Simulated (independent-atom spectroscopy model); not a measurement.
**X-ray reflectivity of HfO₂ / Ag / InP**

Model calculation of the specular X-ray reflectivity by Parratt recursion with Névot-Croce roughness and Henke factors; no beam divergence or background; θ is the grazing angle of incidence, not 2θ. Photon energy 8047.8 eV; layers from the top.

```
layer  density (g/cm³)  thickness (nm)  roughness of its top (nm)
 HfO₂             8.68            5.98                       0.43
   Ag            10.34            17.7                       0.61
  InP             4.81       substrate                       0.53
```

| θ (°) | log₁₀ R |
| --- | --- |
| 0.09 | -0.01 |
| 0.13 | -0.02 |
| 0.17 | -0.03 |
| 0.21 | -0.04 |
| 0.25 | -0.05 |
| 0.29 | -0.06 |
| 0.33 | -0.09 |
| 0.37 | -0.13 |
| 0.41 | -0.24 |
| 0.45 | -0.77 |
| 0.49 | -1.69 |
| 0.53 | -1.73 |
| 0.57 | -2.79 |
| 0.61 | -1.72 |
| 0.65 | -1.89 |
| 0.69 | -2.62 |
| 0.73 | -2.08 |
| 0.77 | -1.89 |
| 0.81 | -2.14 |
| 0.85 | -2.76 |
| 0.89 | -2.58 |
| 0.93 | -2.35 |
| 0.97 | -2.53 |
| 1.01 | -3.21 |
| 1.05 | -3.54 |
| 1.09 | -3.01 |
| 1.13 | -3.07 |
| 1.17 | -3.75 |
| 1.21 | -4.18 |
| 1.25 | -3.36 |
| 1.29 | -3.29 |
| 1.33 | -3.68 |
| 1.37 | -4.22 |
| 1.41 | -3.60 |
| 1.45 | -3.39 |
| 1.49 | -3.54 |
| 1.53 | -4.05 |
| 1.57 | -4.17 |
| 1.61 | -3.79 |
| 1.65 | -3.76 |
| 1.69 | -4.09 |
| 1.73 | -4.83 |
| 1.77 | -4.50 |
| 1.81 | -4.21 |
| 1.85 | -4.35 |
| 1.89 | -5.01 |
| 1.93 | -5.13 |
| 1.97 | -4.55 |
| 2.01 | -4.49 |
| 2.05 | -4.81 |

The reflectivity stays below one half from 0.45° on. Away from its ends the grid shows 9 minima deeper than 0.02 in log₁₀ R, and log₁₀ R is -4.8 at 2.05°.
